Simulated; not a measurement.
CaIn2:
```cif
data_Ca2In4
_chemical_formula_sum 'Ca2 In4'
_space_group_name_H-M_alt 'P63/mmc'
_space_group_IT_number 194
_space_group_name_Hall '-P 6c 2c'
_cell_length_a 4.96334
_cell_length_b 4.96334
_cell_length_c 7.80578
_cell_angle_alpha 90.000
_cell_angle_beta 90.000
_cell_angle_gamma 120.000
loop_
_atom_site_label
_atom_site_type_symbol
_atom_site_symmetry_multiplicity
_atom_site_Wyckoff_symbol
_atom_site_fract_x
_atom_site_fract_y
_atom_site_fract_z
_atom_site_occupancy
Ca1 Ca 2 b 0.00000 0.00000 0.25000 1
In1 In 4 f 0.66667 0.33333 0.04803 1
```

Relaxed with PBE.

Q: Decompose the optical modes at the zone centre into irreducible representations, and say which are infrared and Raman allowed.

A: Point group 6/mmm: Γ_opt = A1g + A2u + 2B1g + B2u + E1g + E1u + 2E2g + E2u. Infrared: A2u, E1u. Raman: A1g, E1g, E2g.

Q: Assign frequencies (DFPT, DFT-PBE with PAW potentials).

A: E2u 66, B1g 86, B2u 99, A1g 107, E2g 118, A2u 125, E1g 146, E1u 153, E2g 166, B1g 178 cm⁻¹.

Subscripts of B labels follow the axes of the standard setting.

Space group P6_3/mmc. The workflow started from a Materials Project entry (that database holds measured and hypothetical structures alike); the Crystallography Open Database copy checked does not list it. Its standing as an ambient phase is unchecked. Symmetry was held in the PBE relaxation; of distortions, only those at the zone centre were tested. As this level gives no gap, phonon frequencies hold no LO–TO term and depend on the k-mesh and smearing (Fermi–Dirac, 0.1 eV here).

Potentials: the later of the program's two PAW sets.
